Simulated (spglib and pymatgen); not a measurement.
Sr(GaH)$_{2}$ in P-3m1

Space group P-3m1 (No. 164); a = b = 4.3774 Å, c = 4.7211 Å, α = β = 90.00°, γ = 120.00°

| atom | site | symmetry | x | y | z |
|---|---|---|---|---|---|
| Sr | 1a | -3m. | 0.0000 | 0.0000 | 0.0000 |
| Ga | 2d | 3m. | 0.3333 | 0.6667 | 0.4632 |
| H | 2d | 3m. | 0.3333 | 0.6667 | 0.1078 |

### Question
List all atoms of the conventional cell.

### Answer
5 atoms, in fractional coordinates:

```tsv
atom	x	y	z
Sr	0.0000	0.0000	0.0000
Ga	0.3333	0.6667	0.4632
Ga	0.6667	0.3333	0.5368
H	0.3333	0.6667	0.1078
H	0.6667	0.3333	0.8922
```

The structure is the DFT-relaxed one (GGA, GGA+U or r2SCAN) of Materials Project entry mp-978854. Worked out with spglib and pymatgen to 0.01 Å.
